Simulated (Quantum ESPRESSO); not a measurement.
Field gradients of Li₃AlH₆ from the PAW reconstruction of the field gradient on a scalar-relativistic PBE ground state (a modified build of Quantum ESPRESSO, JTH datasets). The input of pw.x:

```
&CONTROL
  calculation = 'scf'
  prefix = 'x'
  pseudo_dir = './pseudo'
  outdir = './out'
  tprnfor = .true.
/
&SYSTEM
  ibrav = 0
  nat = 20
  ntyp = 3
  ecutwfc = 60
  ecutrho = 240
  occupations = 'fixed'
  nbnd = 22
/
&ELECTRONS
  conv_thr = 1e-11
/
ATOMIC_SPECIES
Li 6.940 Li.GGA_PBE-JTH.UPF
Al 26.982 Al.GGA_PBE-JTH.UPF
H 1.008 H.GGA_PBE-JTH.UPF
CELL_PARAMETERS angstrom
    3.977930028373     2.296658972698     3.129703000000
   -3.977930028373     2.296658972698     3.129703000000
   -0.000000000000    -4.593317945397     3.129703000000
ATOMIC_POSITIONS crystal
Li     0.749410000000     0.567410000000     0.060960000000
Li     0.250590000000     0.432590000000     0.939040000000
Li     0.060960000000     0.749410000000     0.567410000000
Li     0.939040000000     0.250590000000     0.432590000000
Li     0.567410000000     0.060960000000     0.749410000000
Li     0.432590000000     0.939040000000     0.250590000000
Al     0.500000000000     0.500000000000     0.500000000000
Al     0.000000000000     0.000000000000     0.000000000000
H      0.088940000000     0.951730000000     0.295020000000
H      0.911060000000     0.048270000000     0.704980000000
H      0.295020000000     0.088940000000     0.951730000000
H      0.704980000000     0.911060000000     0.048270000000
H      0.951730000000     0.295020000000     0.088940000000
H      0.048270000000     0.704980000000     0.911060000000
H      0.205090000000     0.426700000000     0.569410000000
H      0.794910000000     0.573300000000     0.430590000000
H      0.569410000000     0.205090000000     0.426700000000
H      0.430590000000     0.794910000000     0.573300000000
H      0.426700000000     0.569410000000     0.205090000000
H      0.573300000000     0.430590000000     0.794910000000
K_POINTS automatic
4 4 4 0 0 0
```
Geometry: a computed entry of the Materials Project; it was not checked against measured cells. It is Li3AlH6 in R-3; whether this form has been observed was not checked. Stability against distortions was not tested.

Vzz is the sum of three terms, each taken along its main axis: the smooth valence density, the ions (nucleus and frozen core) with the augmentation charges of all other spheres, and the all-electron minus smooth density in the atom's own sphere. The split hangs on the datasets.  Cores are frozen. Against all-electron runs on small test molecules, this scheme's |Vzz| missed by −7 % on Al, −3 to +1 % on H.

| site | smooth valence density | ions and other spheres | own sphere | Vzz (a.u.) |
|---|---|---|---|---|
| Al1 (atom 7) | 0.058 | -0.047 | [?] | [?] |
| Al2 (atom 8) | -0.040 | 0.029 | [?] | [?] |
| H1 (atoms 9, 10, 11, 12, 13, 14) | -0.096 | 0.161 | [?] | [?] |
| H2 (atoms 15, 16, 17, 18, 19, 20) | -0.087 | 0.151 | [?] | [?] |

### Question
Some entries are withheld; supply them.

### Answer

- Al1 (atom 7), own sphere: 0.059
- Al1 (atom 7), Vzz (a.u.): 0.070
- Al2 (atom 8), own sphere: -0.031
- Al2 (atom 8), Vzz (a.u.): -0.041
- H1 (atoms 9, 10, 11, 12, 13, 14), own sphere: 0.000
- H1 (atoms 9, 10, 11, 12, 13, 14), Vzz (a.u.): 0.065
- H2 (atoms 15, 16, 17, 18, 19, 20), own sphere: 0.000
- H2 (atoms 15, 16, 17, 18, 19, 20), Vzz (a.u.): 0.064
